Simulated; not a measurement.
One stationary structure of AlRh. Computed with PBEsol (plane waves to 420 eV, PAW, scalar-relativistic).

```xyz
2
Lattice="2.9722 0.0000 0.0000 0.0000 2.9722 0.0000 0.0000 0.0000 2.9722" Properties=species:S:1:pos:R:3 pbc="T T T"
Al     1.4861     1.4861     1.4861
Rh     0.0000     0.0000     0.0000
```

Task: Determine the symmetry and give the standard cell with its independent sites.

Result: Space group Pm-3m (No. 221); a = b = c = 2.9722 Å, α = β = γ = 90.00°

```tsv
atom	site	symmetry	x	y	z
Al	1b	m-3m	0.5000	0.5000	0.5000
Rh	1a	m-3m	0.0000	0.0000	0.0000
```

This is the CsCl type.

Task: Give the shortest distances between elements (the closest pairs, up to four, under 3.6 Å).

Result: Al–Rh 2.57 Å; Al–Al 2.97 Å; Rh–Rh 2.97 Å.

The volume per atom is 13.13 Å³ and the band gap is zero (metallic). The density of states at the Fermi level is about 0.27 states/eV/atom (0.05 eV Fermi–Dirac broadening, 16×16×16 k-mesh).

No spin polarisation in the result.

It was reached from a disturbed copy of a I4₁/amd (No. 141) cell, against which it lies -1.68 eV/atom.

The first start was generated by a random draw of sites in a space group. Materials Project lists a structure of AlRh in the same space group, Pm-3m (No. 221); the sites were not compared with it, nor with measured phases.
